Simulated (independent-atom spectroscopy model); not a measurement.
## Mn₂SnSbPd₄: ion backscattering

Material: Mn₂SnSbPd₄, density 9.606 g/cm³ (from a DFT-relaxed cell). Simulated ion backscattering from a thin film (Rutherford cross sections with L'Ecuyer screening, mean atomic weights, no energy loss or resonances); ideal resolution, and atoms about as light as the ion give no peak.

Conditions: 1 MeV ⁴He ions, scattering angle 165°.

| energy (keV) | assignment | relative intensity | kinematic factor | cross section (b/sr) |
| --- | --- | --- | --- | --- |
| 751 | Mn | 14.8 | 0.7505 | 3.29 |
| 862 | Pd | 100.0 | 0.8625 | 11.1 |
| 876 | Sn | 29.5 | 0.8758 | 13.1 |
| 879 | Sb | 30.7 | 0.8787 | 13.7 |

Problem. How do the shares of the listed intensity compare with the atomic fractions?

Solution. Pd: 57.2 % of the intensity, 50.0 % of the atoms; Sb: 17.5 % of the intensity, 12.5 % of the atoms; Sn: 16.9 % of the intensity, 12.5 % of the atoms; Mn: 8.5 % of the intensity, 25.0 % of the atoms. The Rutherford cross section grows roughly as Z².
